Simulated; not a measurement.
A decomposition energy, worked out: HfSi2B4

Computed with an electronic-structure code, DFT PBE, scalar-relativistic, plane waves, PAW. All cells share a 420 eV cutoff and Γ-centred k meshes spaced about 0.3 Å⁻¹ or finer (0.25 for metals, 2π included). No spin polarisation.

Formation energies are uncorrected and refer to the elements' standard structures at the same level.

Temperature and zero-point effects are left out. Spin–orbit coupling, which can matter for Hf, is left out.

A trial structure of HfSi2B4 (reached from: a cell proposed by chemical analogy; relaxed: space group P6/mmm (No. 191), a = 3.041 Å, c = 9.718 Å) has a formation energy of 0.041 eV/atom. It holds B–B nets (shortest 1.76 Å). At its composition the lowest mixture among the elements and 11 reference phases computed alike (others may be missing) consists of these:

| phase | source | ΔE_f (eV/atom) |
| --- | --- | --- |
| Si (solid) | element | -0.001 |
| HfB2 (P6/mmm) | COD | -1.008 |
| SiB3 (Imma) | Materials Project | -0.040 |

The lowest database cell of Si (-0.001) lies slightly below the reference, hence the non-zero entry.

Question: Write the balanced decomposition and find its energy per atom, per formula unit and per mole of formula units.

Answer: Balancing Hf, Si and B gives 3 HfSi2B4 → 4 Si + 3 HfB2 + 2 SiB3. The left side holds 21 atoms, and the products take 4/21 (Si), 9/21 (HfB2) and 8/21 (SiB3) of them. The mixture therefore lies at 4/21 × (-0.001) + 9/21 × (-1.008) + 8/21 × (-0.040) = -0.447 eV/atom. The reaction energy is -0.447 − (0.041) = -0.488 eV/atom. Times 7 atoms that is -3.416 eV per HfSi2B4, and times 96.485 it is -330 kJ per mole of HfSi2B4. Decomposition is downhill, so the trial structure is unstable against this mixture.
